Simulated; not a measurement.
One crystal and one scan (energy over volume and axial ratio) at two levels, PBE (plane waves to 420 eV, PAW, scalar-relativistic) and PBEsol (plane waves to 420 eV, PAW, scalar-relativistic), each from its own relaxed cell and on its own mesh. The cell shown is that of PBE.

hypothetical Cu (diamond)

```
Cu
1.0
    0.00000     2.67570     2.67570
    2.67570     0.00000     2.67570
    2.67570     2.67570     0.00000
Cu
2
Cartesian
  1.33785   1.33785   1.33785
  0.00000   0.00000   0.00000
```

Grid over V/V₀ and (c/a)/(c/a)₀, subscript 0 meaning the relaxed cell; the conventional c axis lies along z; no internal relaxation.

E stands for the smeared free energy. Cu is run without spin polarisation. Cu was placed on the diamond prototype; in this space group it isn't among the measured cells at hand, so it is a hypothetical phase, unless it forms under other conditions; the measured ambient cells at hand have space group No. 225. Cu was relaxed with its symmetry unable to fall. With partly filled bands, the response to shear is sensitive to the k mesh, so small differences along c/a are uncertain. Percentages come from the unrounded values. Both scans cover V/V₀ from 0.920 to 1.080 and (c/a)/(c/a)₀ from 0.960 to 1.040.

```json
[
 {"quantity": "Lattice constant a (Å)", "PBE": "5.351", "PBEsol": "5.231", "PBE − PBEsol": "+0.120 (+2.3 %)"},
 {"quantity": "Shear modulus C′ = (C11 − C12)/2 (fit, atoms clamped) (GPa)", "PBE": "-8.6", "PBEsol": "-11.8", "PBE − PBEsol": "+3.2 (+27 %)"}
]
```

PBE gives the higher value for: lattice constant a; shear modulus C′.

(Under strain, the slope of the energy per volume gives the stress and its curvature an elastic modulus.)
